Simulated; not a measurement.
Input:

Input:
```yaml
crystal:
  lattice:
    - [0.0, 2.4918069229, 2.4918069229]
    - [2.4918069229, 0.0, 2.4918069229]
    - [2.4918069229, 2.4918069229, 0.0]
  atoms:
    - { symbol: Gd, position: [0.0, 0.0, 0.0] }
    - { symbol: N, position: [0.5, 0.5, 0.5] }
kpoints:
  mp_grid: { grid: [14, 14, 14] }
basis: { xc_grid: 2 }
hamiltonian:
  xc: pbe
  pseudopotentials: { kind: paw }
magnetization: { spin_polarized: true }
scf:
  occupations: { method: gaussian, width: 0.05 }
relax:
  f_tol: 0.01
  max_steps: 60
  cell: { stress_tol: 0.015 }
output: { eigenvalues: true, populations: true }
```

Output (shortened):

```
Gd: projections on atomic orbitals take those of the free atom [Kr 4d10] 4f7 5s2 5p6 5d1 6s2, of charge +0.00 (hamiltonian.pseudopotentials.projection_atoms) …
Pseudopotential: Gd, paw, valence charge 18
Pseudopotential: N, paw, valence charge 5
Functional definition: PBE
Crystal: 2 atoms, lattice volume = 30.944 Å³
Basis set: ecut = 420 eV, 609 PW (Γ), exchange–correlation on 48×48×48 points (8 copies of the dense FFT grid, shifted against one another)
Bands: 20, of which v1, the nominal top of the filled ones, is band 12 counted from 1 (11 counted from 0)
Symmetry: 48 space group operations
Space group: Fm-3m (ITA 225), of the structure as read, at distance tolerance 3.1e-5 Å
k-points: 104 of 2744
Mixer restart at iter 1: flushing history
spin=Collinear: Kerker preconditioning applied to the charge; magnetization (m = ρ↑ − ρ↓) channel mixes plain (no charge-response kernel on spin).
Mixer restart at iter 3: flushing history
the search or the solves at the SCF's close seem to have found levels that the self-consistency loop had missed (the run counts 1) …
SCF 1 converged in 12 iterations: F = -9719.352020 eV  dr2 = 2.93e-8
relax step   1: F+E_penalty+E_count = -9719.35202013 eV  Δ(F+E_penalty+E_count) = +0.000e0 eV  max|allowed force component| = 0.0 eV/Å  Δτ_max = 0.0000 Å  P = +0.021 GPa  Ω = 30.944 Å³  (12 SCF iters, dr2 threshold 1.00e-7 eV, accepted)
Crystal: 2 atoms, lattice volume = 30.954 Å³
SCF 2 converged in 5 iterations: F = -9719.352002 eV  dr2 = 9.54e-10
relax step   2: F+E_penalty+E_count = -9719.35200199 eV  Δ(F+E_penalty+E_count) = +1.814e-5 eV  max|allowed force component| = 0.0 eV/Å  Δτ_max = 0.0000 Å  P = -0.027 GPa  Ω = 30.954 Å³  energy of the carried Pulay correction = -1.800e-5 eV  (5 SCF iters, dr2 …
Crystal: 2 atoms, lattice volume = 30.948 Å³
SCF 3 converged in 8 iterations: F = -9719.352013 eV  dr2 = 3.39e-15
relax step   3: F+E_penalty+E_count = -9719.35201257 eV  Δ(F+E_penalty+E_count) = +7.559e-6 eV  max|allowed force component| = 0.0 eV/Å  Δτ_max = 0.0000 Å  P = +0.000 GPa  Ω = 30.948 Å³  energy of the carried Pulay correction = -7.870e-6 eV  (8 SCF iters, accepted)
Crystal: 2 atoms, lattice volume = 30.948 Å³
SCF 4 converged in 5 iterations: F = -9719.352013 eV  dr2 = 4.61e-13
relax step   4: F+E_penalty+E_count = -9719.35201257 eV  Δ(F+E_penalty+E_count) = +1.819e-12 eV  max|allowed force component| = 0.0 eV/Å  Δτ_max = 0.0000 Å  P = +0.001 GPa  Ω = 30.948 Å³  stress off target by 7.52e-4 GPa  SCF on the basis re-selected at this …
the relaxation's final electronic state is not compared with the one that a single-point calculation of its input finds at the relaxed geometry …
SCF converged after 5 iterations
Stability not checked: this state was not tested for a lower state beside it, because too few of the mixer's solves of this state at the end of the SCF gave a …
Magnetization: 7.0000 μB (15.0000 up, 8.0000 down)
Absolute magnetization: 7.1942 μB (∫|ρ↑−ρ↓|, with the PAW one-centre terms)
Spin contamination: 0.0247 ħ² per cell (⟨S²⟩ above its minimum at these occupations)
Per-site moments (μB) at R_I (Å): [(6.864495438166318, 1.0279180072493093), (-0.09467449711576793, 1.0279180072493093)]
Free energy (F): -9719.352013 eV
Harris-Foulkes:  -9719.352013 eV  (|F-HF|=0.00e0)
Internal energy: -9719.351933 eV  (E = F + TS)
E sigma→0 (E₀):  -9719.351973 eV
Entropy (-TS):   -0.000080 eV (-0.040 meV/atom)
Fermi energy:    14.614179 eV
--- Per-component energies (eV) ---
  E_band       = 71.007891
  E_kinetic    = 535.738954
  E_local      = -1898.828453  (includes V_loc(G=0)·N_el)
  E_nonlocal   = 331.392797
  E_hartree    = 778.062326
  E_xc         = -295.943932
  E_vxc        = -332.660089  (∫ρ·V_xc dr)
  E_paw        = -6574.826014  (= ΣΔE_a)
  E_vpaw       = -120.760073  (= ΣTr[D̂ρ^β])
  E_aug_tail   = 0.000092  (compensation charges beyond the density's cutoff)
  E_ewald      = -2594.947703
  E_smearing   = -0.000080  (= −TS)
  E_closure    = 0.000000  (closes the sum)
  Σ components = -9719.352013   (vs F -9719.352013, Δ=0.00e0)
--- Forces (eV/Å), atoms counted from 1 ---
  atom   1  Gd     0.00000000     0.00000000     0.00000000
  atom   2  N      0.00000000     0.00000000     0.00000000
  max |Σ_I F_I| component: 0.0 eV/Å
--- Stress (GPa, compression-positive) ---
        0.000752       0.000000       0.000000
        0.000000       0.000752       0.000000
        0.000000       0.000000       0.000752
  P = ⅓ Tr σ = 0.0008 GPa (0.008 kbar)
--- Band table (eV; the first three rows and the last of 208) ---
  k-point 0 ↑: bands = ["-29.1798", "-6.2195", "-6.2195", "-6.2195", "1.4776", "11.0261", "11.0261", "11.0261", "11.2082", "11.4497", "11.4497", "11.4497", "14.8051", "14.8051", "14.8051", "17.0177", "17.0177", "17.0177", "17.7733", "19.1470"]
  k-point 1 ↑: bands = ["-29.1753", "-6.2867", "-6.2242", "-6.2242", "1.5691", "11.0096", "11.0327", "11.0327", "11.2124", "11.4412", "11.4412", "11.4500", "14.4087", "14.5730", "14.5730", "17.1089", "17.1638", "17.1638", "18.1298", "19.4474"]
  k-point 2 ↑: bands = ["-29.1625", "-6.4682", "-6.2372", "-6.2372", "1.8200", "10.9594", "11.0534", "11.0534", "11.2249", "11.4186", "11.4186", "11.4508", "13.6052", "14.0459", "14.0459", "17.2784", "17.5514", "17.5514", "18.9542", "20.2100"]
  k-point 103 ↓: bands = ["-25.9904", "-4.7897", "-4.6396", "-4.5200", "2.3602", "12.1614", "13.2048", "13.2244", "16.1942", "16.3797", "16.5496", "16.5655", "16.6355", "16.6685", "16.7794", "18.4189", "19.6867", "22.2840", "23.4500", "24.1611"]
--- Relaxed structure (3 steps of the walk, 2 accepted, 1 SCFs on fresh bases) ---
  F+E_penalty+E_count = -9719.35201257 eV   max|allowed force component| = 0.0 eV/Å   (the final SCF, on the basis selected at the relaxed cell)
  cell:  # Å, volume = 30.9481 Å³
    - [0.0, 2.491922441816507, 2.491922441816507]
    - [2.491922441816507, 0.0, 2.491922441816507]
    - [2.491922441816507, 2.491922441816507, 0.0]
  atoms:
    - { symbol: Gd, position: [9.656450322156702e-48, -8.83267730889215e-48, -9.473389652542358e-48] }
    - { symbol: N, position: [0.5, 0.5, 0.5] }
--- Löwdin populations: 2 sites ---
  site symbol       q [e]    m [muB]
     0     Gd     17.3035     7.1032
     1      N      5.6603    -0.1043
  spilling = 0.001575 (of n_electrons = 23.000000)
```

Cost: very roughly 50 core-seconds on shared cores.

The PBE relaxation kept the symmetry of its start. The run started spin-polarised, from site moments left out of the input above, and ended ferromagnetic, the order chosen from 3 collinear starts compared on coarse meshes (ties went to the first, and starts can fall back to one state), not a proven ground state. Caveat: open 4f shells can settle in a state that is not the lowest. No Hubbard U is applied. Scalar-relativistic: spin–orbit coupling is off unless named, which matters more the heavier the elements.

Potentials: the later of the program's two PAW sets.

The program is a plane-wave DFT code.
